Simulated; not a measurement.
ReB2:
Space group P6₃/mmc (No. 194); a = b = 2.9102 Å, c = 7.4963 Å, α = β = 90.00°, γ = 120.00°

```
atom  site  symmetry       x       y       z
----  ----  --------  ------  ------  ------
Re      2c      -6m2  0.3333  0.6667  0.2500
B       4f       3m.  0.6667  0.3333  0.0476
```

Relaxed with PBE.

Problem. Which orbitals make up the states near the Fermi level at the PBE level (PAW)?

Solution. Within 0.5 eV of the Fermi level: Re 5d 79 %, B 2p 19 %. Projections are on Löwdin-orthogonalised atomic valence shells; empty p or d shells of many metals are not among them.

Problem. Tabulate the density of states.

Solution. States/eV per cell of 6 atoms, in 0.25 eV bins, energy from the Fermi level.

```
E (eV)  total  Re 5d  B 2p  B 2s
------  -----  -----  ----  ----
-7.85    1.89   0.39  0.87  0.48
-7.60    2.11   0.50  0.93  0.52
-7.35    2.06   0.57  0.89  0.40
-7.10    1.99   0.64  0.82  0.36
-6.85    2.39   0.92  0.87  0.40
-6.60    2.55   1.09  0.89  0.37
-6.35    2.31   0.98  0.92  0.26
-6.10    2.10   0.87  0.92  0.19
-5.85    1.66   0.69  0.74  0.15
-5.60    1.99   1.00  0.80  0.13
-5.35    2.71   1.40  1.08  0.13
-5.10    2.72   1.30  1.15  0.15
-4.85    3.00   1.51  1.26  0.14
-4.60    3.73   1.94  1.54  0.16
-4.35    3.13   1.58  1.35  0.13
-4.10    3.77   1.83  1.68  0.16
-3.85    3.95   1.92  1.76  0.16
-3.60    4.64   2.15  2.17  0.17
-3.35    3.08   1.47  1.47  0.07
-3.10    3.20   1.81  1.24  0.06
-2.85    3.88   2.30  1.39  0.05
-2.60    4.92   3.16  1.52  0.05
-2.35    4.16   2.50  1.38  0.07
-2.10    3.76   1.95  1.54  0.09
-1.85    2.96   1.42  1.35  0.07
-1.60    1.66   0.87  0.67  0.04
-1.35    0.57   0.33  0.19  0.01
-1.10    1.18   0.91  0.23  0.01
-0.85    1.49   1.18  0.27  0.01
-0.60    1.71   1.39  0.29  0.01
-0.35    2.06   1.70  0.31  0.01
-0.10    1.46   1.17  0.26  0.01
0.15     1.11   0.83  0.24  0.01
0.40     1.03   0.73  0.27  0.01
0.65     0.90   0.62  0.24  0.01
0.90     0.73   0.51  0.19  0.02
1.15     0.91   0.61  0.26  0.02
1.40     1.18   0.75  0.35  0.04
1.65     1.69   1.05  0.52  0.05
1.90     1.99   1.26  0.60  0.05
2.15     1.86   1.21  0.54  0.04
2.40     2.23   1.51  0.58  0.05
2.65     3.37   2.38  0.79  0.08
2.90     3.01   2.03  0.76  0.11
3.15     2.03   1.32  0.54  0.08
3.40     2.14   1.44  0.54  0.07
3.65     2.10   1.33  0.58  0.09
3.90     2.35   1.36  0.78  0.12
4.15     2.84   1.57  0.96  0.17
4.40     3.06   1.54  1.04  0.27
4.65     2.33   1.11  0.91  0.21
```

Space group P6_3/mmc. The workflow started from a Materials Project entry (that database holds measured and hypothetical structures alike); the Crystallography Open Database files this formula in space group No. 194, but the cells were not matched. Whether it is the stable phase at ambient conditions was not checked. The PBE relaxation kept the symmetry of its start; whether a distortion lowers the energy is not shown. The run is not spin-polarised. Spin–orbit coupling is left out wherever it is not named.

Potentials: the later of the program's two PAW sets.
